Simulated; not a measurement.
W (fcc, Cu type)

Space group Fm-3m (No. 225); a = 3.998 Å, b = 3.998 Å, c = 3.998 Å, α = 90.00°, β = 90.00°, γ = 90.00°

```
atom  site  symmetry       x       y       z
----  ----  --------  ------  ------  ------
W       4a      m-3m  0.0000  0.0000  0.0000
```
(The calculation used a cell of 1 atom; values per cell refer to that cell.)

The cubic crystal is stretched along [111] and shrunk across it; the ratio is the stretch along the axis over the stretch across it, 1 for the crystal above. The volume and the fractional atomic positions are held.

The numbers are results of PBEsol (plane waves to 420 eV, PAW, scalar-relativistic), not measurements. E is the zero-smearing estimate. Meshes differ from point to point; differences under 0.01 eV/atom mean nothing. k meshes: 18×18×18, 19×19×19, 20×20×20, 21×21×21. Spin-orbit coupling is left out, though W is heavy. The PAW data are the program's earlier set. This is one of several known forms of W; the measured ambient cells at hand have space group No. 229. W is run without spin polarisation. W was relaxed with its symmetry unable to fall. The zero of ΔE is the cubic cell at ratio 1. The last digit holds for this mesh only.

```csv
ratio,ΔE (eV/atom)
0.220,-0.30
0.250,-0.49
0.289,-0.33
0.357,0.35
0.426,0.94
0.494,1.17
0.500,1.17
0.563,1.04
0.631,0.69
0.700,0.34
0.769,0.07
0.837,-0.06
0.906,-0.06
0.974,-0.01
1.000,0.00
1.043,-0.01
1.111,0.01
1.180,0.10
```

Problem. Which structure does the crystal take at the ratio 1/4?

Solution. Bcc (W type), Im-3m (No. 229).

Problem. Which structure does the crystal take at the ratio 1/2?

Solution. Simple cubic, Pm-3m (No. 221).

(A scan under strain: stresses follow from slopes of the energy per volume, elastic moduli from its curvatures.)
